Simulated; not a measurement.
## AcCrGe (BaPtSb-type structure)

Method: PBEsol, scalar-relativistic; collinear spin; PAW, 600 eV, Γ-centred 8×8×8 mesh, 0.05 eV Gaussian smearing. The datasets are the program's generated set soft_2.

```cif
data_structure
_symmetry_space_group_name_H-M 'P 1'
_symmetry_Int_Tables_number 1
_cell_length_a 4.3773
_cell_length_b 4.3773
_cell_length_c 4.4542
_cell_angle_alpha 90.000
_cell_angle_beta 90.000
_cell_angle_gamma 120.000
_cell_volume 73.91
loop_
_atom_site_label
_atom_site_type_symbol
_atom_site_fract_x
_atom_site_fract_y
_atom_site_fract_z
_atom_site_occupancy
Ac1 Ac 0.00000 0.00000 0.00000 1
Cr1 Cr 0.66667 0.33333 0.50000 1
Ge1 Ge 0.33333 0.66667 0.50000 1
```

The cell came from substitution into a structure type; whether the compound takes it is for experiment to say.

Magnetic state: ferromagnetic, site spin moments Cr 3.11; Ge -0.08 μB.

Path: Γ–M–K–Γ–A–L–H–A | L–M | H–K, with Γ = (0.000, 0.000, 0.000), M = (0.500, 0.000, 0.000), K = (0.333, 0.333, 0.000), A = (0.000, 0.000, 0.500), L = (0.500, 0.000, 0.500), H = (0.333, 0.333, 0.500) in reciprocal vectors of the calculation's cell.

Bands as a text map, energy in eV from the Fermi level (dashes), each leg drawn with the same width, + spin up, o spin down, # both:
```
  2.86 |   ++ ++    o##o ++      +++ ++                ++    +   ++      +#
  2.57 |  +     +    oo+++ +    ++##++                   +    + +        +o
  2.29 |      ooo#ooo++o    +  +  +ooooo              oooo    o#ooo      o+
  2.00 |++ ooooooo# +  +#oo  ++  oo  #o ooo  ooooooooo oo  ooo  ooooooooo  
  1.71 |ooo  oooooo#oooo#o oooooo+  +  ooooooooo    oooo++ooooooooo  oooooo
  1.43 |    o     + + o+o#  o      #o#+ oo o    oooooo  oooooo     ooo  ooo
  1.14 |oooo  ++++  o# ooo##oooo+ +  +o  ooooooooooooo #+ ooo    ++oo oo   
  0.86 |o+####oooooo  + ooo +o ##+o   +#o  oooooo  oooo + o  oo##oo  oo++++
  0.57 |++++ oooo   ##o#   +++++ o     o+oo###o  oo   +#  #####ooooo#++o#oo
  0.29 | +  ++ +++++      + +   o oooo#+ +#   +##### ++ oo  o +++++# oo+   
  0.00 |##+--++++-----o-++--##oo------oooo----------#--#o----#---++--++oooo
 -0.29 |  #++    + ooo o  ++  +        ++ +++++++++++#o   +++ o++  ++      
 -0.57 |   #     o#++  +# +o   +         +          +++       +o           
 -0.86 |    #oooo    ++  oo     +    ++ ++++++++##o#++  + ++ +  oooo ++++++
 -1.14 |   oo+ooo    ++  # o     ++++  +++++++##++++o+++ +++++oo oo+#++++++
 -1.43 |+### o##+##+++++###+#++++     ++++++##+++++++#++  ++##++++#++#+++++
 -1.71 |oo#+++++#oo#####o  #ooooo######ooooo  ++####  o###oo o####+##ooo###
 -2.00 | o  +++++++ o  o+++ o  o      oo   +++ o    #  o  ++#++++++  +o    
 -2.29 |  #++ ++++++ oo ++ +            o#+ ooo ++++ +o    o ++++++++++   o
 -2.57 |++++      +++++++ +#++++o       +oooo ++    +o+   o +          ###+
 -2.86 |++ o         +    o ++++++++++++#++++#       +o++++#           #o  
 -3.14 |  + o        o#    +     #     o+++++ oo    o++   ++o         o +##
 -3.43 |   +       oo++ooo        #   o+     +  oooo   #    +oo    ooo ++++
 -3.71 |    +oooooo +  +  +        # #+       ++    +   #    + oooo   +    
 -4.00 |     +    ++    ++          #           ++++     #    +    +++     
 -4.29 |      ++++                                             ++++        
 -4.57 |                                                                   
 -4.86 |                                                                   
        Γ      M      K      Γ      A      L      H      AL       MH      K
```

Problem. By these bands, is it a metal or an insulator, and if it has a gap, where are the band edges on this path?

Solution. A metal: bands cross the Fermi level.

Scalar-relativistic only: spin–orbit splittings of the heavy atoms' levels are missing. Site moments are of spin, integrated over atomic spheres. Only parallel moments were tried, so the real magnetic order may be another.

Cost: the run behind this (3 atoms in its input, 3 SCF iterations) needed 1.9 min (wall time) on 4 threads of Arm Neoverse N1, with a peak memory of 1.2 GiB. The command was `dft run input.yaml --threads 4 --pin off --max-ram 4096MiB --backend cpu --events-out ev --progress --plain --runs-dir out`. The host was shared, and the program was a development build.
